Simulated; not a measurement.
GeF4 in space group I-43m (No. 217; F on 8c, Ge on 2a), PBE (plane waves, PAW). The conduction-band minimum lies at Γ, with 1 equivalent valley. Second derivatives d²E/dk² of the lowest band at one valley (eV·Å²), along Cartesian directions:

| direction | d²E/dk² |
|---|---|
| [100] | 8.541 |
| [010] | 8.541 |
| [001] | 8.541 |
| [110] | 8.541 |
| [101] | 8.541 |
| [011] | 8.541 |

Task: Find the principal effective masses, the density-of-states mass and the conductivity mass.

Result: Off-diagonal terms follow from H_xy = H[110] − (H_xx + H_yy)/2, and m*/mₑ = 7.620 eV·Å² over each eigenvalue: 0.89, 0.89, 0.89. One valley's DOS mass (m₁m₂m₃)^(1/3) = 0.89, conductivity mass 3/(Σ 1/mᵢ) = 0.89 mₑ.

Task: What effective density of states Nc follows at 300 K for parabolic valleys?

Result: Nc = 2.509e19 × 1 × (0.89)^(3/2) ≈ 2.1e19 cm⁻³.

The workflow started from an entry of the Crystallography Open Database (COD). Whether it is the stable phase at ambient conditions was not checked. The cell was relaxed with PBE under the symmetry of its start; whether a distortion lowers the energy is not shown. The volume moved by 21 % from the start of the relaxation. A crystal of weakly bound molecules computed without a dispersion correction: the cell and the soft elastic constants depend strongly on that. Spin–orbit coupling is left out wherever it is not named.

Potentials: the later of the program's two PAW sets.

Edges and masses are those of Kohn–Sham bands, whose gap is no quasiparticle gap.
